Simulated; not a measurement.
ZnO (rock salt), relaxed and computed with several functionals (plane waves, PAW). Much of their spread follows the volume that each gives.

```tsv
functional	V (Å³/atom)	K_Hill (GPa)
PBEsol	9.70	187
LDA	9.35	?
PBE	10.15	165
r²SCAN	9.71	193
```

Fit a straight line to ln K against ln V and predict the withheld value.

Least squares on the 3 shown rows: ln K = -3.13 × ln V + (12.360), with a scatter of 1 %. For LDA this gives 213. The run itself gave 207. The line rests on three points and is extrapolated to a smaller volume, so this miss doesn't set LDA apart: PBEsol and r²SCAN differ by about as much (187 and 193) at nearly the same volume.

Not the usual ambient phase: ZnO, rock salt. All cells were relaxed under the symmetry of their starts (and spin orders); stability against distortions was not tested throughout.

Potentials: the later of the program's two PAW sets.

The program is a plane-wave DFT code.
